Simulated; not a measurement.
A run. Input:

Input:
```yaml
crystal:
  lattice:
    - [2.7957618052, 0.0, 0.0]
    - [-1.3978809026, 2.4212007462, 0.0]
    - [0.0, 0.0, 7.0396715002]
  atoms:
    - { symbol: Tc, position: [0.0, 0.0, 0.5] }
    - { symbol: Tc, position: [0.6666666667, 0.3333333333, 0.8034632606] }
    - { symbol: Tc, position: [0.6666666667, 0.3333333333, 0.1965367394] }
    - { symbol: N, position: [0.0, 0.0, 0.0] }
kpoints:
  mp_grid: { grid: [17, 17, 6] }
  band_path:
    path:
      - [[0.0, 0.0, 0.0], [0.5, 0.0, 0.0], [0.3333333333, 0.3333333333, 0.0], [0.0, 0.0, 0.0], [0.0, 0.0, 0.5], [0.5, 0.0, 0.5], [0.3333333333, 0.3333333333, 0.5], [0.0, 0.0, 0.5]]  # Γ-M-K-Γ-A-L-H-A
      - [[0.5, 0.0, 0.5], [0.5, 0.0, 0.0]]  # L-M
      - [[0.3333333333, 0.3333333333, 0.5], [0.3333333333, 0.3333333333, 0.0]]  # H-K
    npoints: 12
hamiltonian:
  xc: r2scan
  pseudopotentials: { kind: paw }
scf:
  n_extra_bands: 8
  convergence: { dr2_threshold: 0.0000000001 }
  occupations: { method: gaussian, width: 0.05 }
checkpoint: { write: metal.run }
output:
  forces: true
  stress: true
  eigenvalues: true
  cutoff_correction: 700 eV
  dos:
    e_range: [-15.0, 12.0]
    de: 0.05
    nscf_kmesh: { grid: [25, 25, 9] }
    projected: { site_lists: { cell: [N, Tc] } }
```

Output (shortened):

```
Pseudopotential: Tc, paw, valence charge 15
Pseudopotential: N, paw, valence charge 5
Functional definition: r2SCAN
Crystal: 4 atoms, lattice volume = 47.652 Å³
Basis set: ecut = 500 eV, 1213 PW (Γ), exchange–correlation on 96×96×216 points (64 copies of the dense FFT grid, shifted against one another)
Bands: 33, of which v1, the nominal top of the filled ones, is band 25 counted from 1 (24 counted from 0)
Symmetry: 12 space group operations
Space group: P-6m2 (ITA 187), of the structure as read, at distance tolerance 3.6e-5 Å
k-points: 132 of 1734 (time reversal used)
SCF iter   1: F=—  HF=-16622.039027 eV  |F-HF|=—  |Δ(HF+E_count)|=         —  Δρ=1.87e-1  dr2=1.01e2  dr2_τ=3.66e0  ethr=3.10e-3  ⟨swp⟩=6.0  Hψ=16748  notcnv=0  defer=1
preconditioner: auto → Kerker (q_TF=auto, 2.750 Å⁻¹)
SCF iter   2: F=—  HF=-16615.391181 eV  |F-HF|=—  |Δ(HF+E_count)|=    6.65e0  Δρ=9.79e-2  dr2=7.57e0  dr2_τ=6.49e0  ethr=3.10e-3  ⟨swp⟩=3.0  Hψ=9414  notcnv=0  defer=195
SCF iter   3: F=—  HF=-16615.121615 eV  |F-HF|=—  |Δ(HF+E_count)|=   2.70e-1  Δρ=4.87e-2  dr2=7.92e0  dr2_τ=4.94e-1  ethr=3.10e-3  ⟨swp⟩=2.1  Hψ=7580  notcnv=0  defer=192
SCF iter   4: F=—  HF=-16614.473484 eV  |F-HF|=—  |Δ(HF+E_count)|=   6.48e-1  Δρ=2.36e-2  dr2=5.36e-1  dr2_τ=1.65e-1  ethr=3.10e-3  ⟨swp⟩=2.0  Hψ=6825  notcnv=0  defer=193
SCF iter   5: F=—  HF=-16614.417775 eV  |F-HF|=—  |Δ(HF+E_count)|=   5.57e-2  Δρ=1.09e-2  dr2=6.57e-2  dr2_τ=4.94e-3  ethr=1.07e-3  ⟨swp⟩=2.7  Hψ=7558  notcnv=0  defer=193
SCF iter   6: F=—  HF=-16614.421215 eV  |F-HF|=—  |Δ(HF+E_count)|=   3.44e-3  Δρ=2.71e-3  dr2=3.06e-3  dr2_τ=9.21e-4  ethr=1.31e-4  ⟨swp⟩=2.0  Hψ=6845  notcnv=0  defer=194
SCF iter   7: F=—  HF=-16614.421408 eV  |F-HF|=—  |Δ(HF+E_count)|=   1.93e-4  Δρ=9.32e-4  dr2=4.12e-4  dr2_τ=1.71e-4  ethr=6.11e-6  ⟨swp⟩=2.0  Hψ=6242  notcnv=0  defer=194
SCF iter   8: F=—  HF=-16614.421391 eV  |F-HF|=—  |Δ(HF+E_count)|=   1.68e-5  Δρ=2.40e-4  dr2=3.19e-5  dr2_τ=1.78e-6  ethr=8.24e-7  ⟨swp⟩=2.1  Hψ=5580  notcnv=0  defer=194
SCF iter  13: F=-16614.421394 eV  HF=-16614.421394 eV  |F-HF|=5.82e-11  |Δ(HF+E_count)|=  5.09e-11  Δρ=2.14e-7  dr2=6.86e-11  dr2_τ=6.13e-12  ethr=1.00e-12  ⟨swp⟩=10.5  Hψ=17363  notcnv=0
SCF 1 converged in 13 iterations: F = -16614.421394 eV  dr2 = 6.86e-11
NSCF: frozen V_eff on 111 k-points
NSCF: frozen V_eff on 325 k-points
SCF converged after 13 iterations
Free energy (F): -16614.421394 eV
Harris-Foulkes:  -16614.421394 eV  (|F-HF|=5.82e-11)
Internal energy: -16614.418610 eV  (E = F + TS)
E sigma→0 (E₀):  -16614.420002 eV
Entropy (-TS):   -0.002785 eV (-0.696 meV/atom)
Estimated correction to a cutoff of 700 eV: -0.012025 eV
Fermi energy:    22.113698 eV
--- Per-component energies (eV) ---
  E_band       = -165.577334
  E_kinetic    = 2000.791798
  E_local      = -3661.818587  (includes V_loc(G=0)·N_el)
  E_nonlocal   = 899.103982
  E_hartree    = 990.130439
  E_xc         = -763.295077
  E_vxc        = -1080.421580  (∫ρ·V_xc dr)
  E_paw        = -10011.796144  (= ΣΔE_a)
  E_vpaw       = -375.143767  (= ΣTr[D̂ρ^β])
  E_aug_tail   = -0.000064  (compensation charges beyond the density's cutoff)
  E_vtau       = 71.650017  (kinetic-family band-sum trace: ∫τ·v_τ [+ j·A + Jᵃ·Aᵃ] dr)
  E_ewald      = -6066.774768
  E_core_change = -0.760190  (= ΣΔE_core)
  E_smearing   = -0.002785  (= −TS)
  E_closure    = 0.000000  (closes the sum)
  Σ components = -16614.421394   (vs F -16614.421394, Δ=0.00e0)
  [band-id]    e_kinetic+e_local+e_nonlocal+2·e_hartree+e_vxc+e_vpaw+e_augmentation_tail+e_vtau = -165.577323   (vs E_band -165.577334, Δ=1.07e-5)
--- Forces (eV/Å), atoms counted from 1 ---
  atom   1  Tc     0.00000000     0.00000000     0.00000000
  atom   2  Tc     0.00000000     0.00000000    -0.00023133
  atom   3  Tc     0.00000000     0.00000000     0.00023133
  atom   4  N      0.00000000     0.00000000     0.00000000
  max |Σ_I F_I| component: 5.27e-16 eV/Å
--- Stress (GPa, compression-positive) ---
        0.015968       0.000000       0.000000
        0.000000       0.015968       0.000000
        0.000000       0.000000      -0.005188
  P = ⅓ Tr σ = 0.0089 GPa (0.089 kbar)
--- Band table (eV; the first three rows and the last of 132) ---
  k-point 0: bands = ["-47.4509", "-47.3954", "-46.8302", "-19.0201", "-18.9762", "-18.2758", "-18.2758", "-18.2302", "-18.2302", "-17.8254", "-17.6474", "-17.6474", "4.1726", "13.8359", "15.6258", "16.4701", "17.0672", "17.0672", "19.7465", "19.7465", …
  k-point 1: bands = ["-47.4478", "-47.3988", "-46.8299", "-19.1393", "-18.8342", "-18.2735", "-18.2735", "-18.2326", "-18.2326", "-17.8486", "-17.6472", "-17.6472", "4.1777", "13.7261", "15.7141", "16.5869", "17.0740", "17.0740", "19.7495", "19.7495", …
  k-point 2: bands = ["-47.4397", "-47.4075", "-46.8292", "-19.2312", "-18.6903", "-18.2679", "-18.2679", "-18.2385", "-18.2385", "-17.9013", "-17.6468", "-17.6468", "4.1880", "13.5401", "15.8535", "16.8285", "17.0875", "17.0875", "19.7127", "19.8084", …
  k-point 131: bands = ["-47.2941", "-47.2593", "-46.7141", "-19.0264", "-18.8924", "-18.8340", "-18.8206", "-18.7910", "-18.7155", "-18.1760", "-17.9984", "-17.9382", "5.3572", "13.8445", "15.1589", "15.3580", "17.8376", "17.8774", "18.4217", "19.0897", …
```

Cost: about 110 core-seconds (a rough figure) on shared cores.

The first step of the workflow began from a Materials Project structure, measured or hypothetical; the Crystallography Open Database copy checked does not list it. Whether it is the stable phase at ambient conditions was not checked. Symmetry was held in the r²SCAN relaxation; its stability against distortions is not shown here. The run is not spin-polarised. Spin–orbit coupling is left out wherever it is not named.

Potentials: the later of the program's two PAW sets.

The program is a plane-wave DFT code.
